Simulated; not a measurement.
An input:

Input:
```yaml
crystal:
  lattice:
    - [0.0, 1.7315828849, 1.7315828849]
    - [1.7315828849, 0.0, 1.7315828849]
    - [1.7315828849, 1.7315828849, 0.0]
  atoms:
    - { symbol: Ni, position: [0.0, 0.0, 0.0], spin: 0.66 }
kpoints:
  mp_grid: { grid: [20, 20, 20] }
  band_path:
    path:
      - [[0.0, 0.0, 0.0], [0.5, 0.0, 0.5], [0.625, 0.25, 0.625]]  # Γ-X-U
      - [[0.375, 0.375, 0.75], [0.0, 0.0, 0.0], [0.5, 0.5, 0.5], [0.5, 0.25, 0.75], [0.5, 0.0, 0.5]]  # K-Γ-L-W-X
    npoints: 18
basis: { xc_grid: 2 }
hamiltonian:
  xc: pbesol
  pseudopotentials: { kind: paw }
magnetization: { spin_polarized: true }
scf:
  n_extra_bands: 9
  convergence: { dr2_threshold: 0.0000000001 }
  occupations: { method: gaussian, width: 0.1 }
checkpoint: { write: metal.run }
output:
  forces: true
  stress: true
  eigenvalues: true
  cutoff_correction: 700 eV
  dos:
    e_range: [-15.0, 12.0]
    de: 0.05
    nscf_kmesh: { grid: [31, 31, 31] }
    projected: { site_lists: { cell: [Ni] } }
```

Task: How many symmetry operations and irreducible k-points will the run report?

Result: 48 operations, 256 of 8000 k-points.

Task: With a cutoff of 420 eV, how many plane waves at Γ?

Result: 181.

It took roughly 40 core-seconds on shared server cores.

Space group Fm-3m (fcc (Cu type)). Symmetry was held in the PBEsol relaxation. Magnetic state: ferromagnetic, chosen from 3 collinear starts compared on coarse meshes (ties went to the first, and starts can fall back to one state), not a proven ground state. Textbook magnetic order: ferromagnetic.

Potentials: the later of the program's two PAW sets.

The program is a plane-wave DFT code.
